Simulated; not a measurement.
Values for one crystal, relaxed and computed with plane-wave PAW PBEsol; other levels are named.

| Item | Result |
|---|---|
| Volume per atom | 23.78 Å³ |
| Band gap | 0.65 eV (indirect) |
| Electron effective mass | 0.12, 0.14, 0.14 mₑ (principal values) |
| Smallest direct gap on the standard path | 1.15 eV |
| Hole effective mass | 0.34, 0.34, 0.61 mₑ (principal values) |
| Conduction-band minimum | at Γ |
| Valence-band maximum | at A |

### Question
Which of these materials gives this?
A. NbCuN2, R-3m (Nb on 3b, Cu on 3a, N on 6c)
B. AlP, P6_422 (Al on 3c, P on 3d)
C. CuI, P6_422 (Cu on 3c, I on 3d)
D. WO3, ReO3 type

### Answer
C, CuI, P6_422 (Cu on 3c, I on 3d)

The start of the workflow was typed in or built on a structure type; neither database checked (COD, Materials Project) lists it. It is not the phase usual at ambient conditions (space group No. 216). Symmetry was held in the PBEsol relaxation; whether a distortion lowers the energy is not shown. The workflow began spin-polarised and lost its moments. Point labels and valley counts follow the cell and symmetry of the run, lower than the named group. Spin–orbit coupling is left out wherever it is not named.

Potentials: the earlier of the program's two PAW sets. The files were generated under PBE; for other functionals the program regenerates the frozen cores, and for LDA and PBEsol the local potential too.
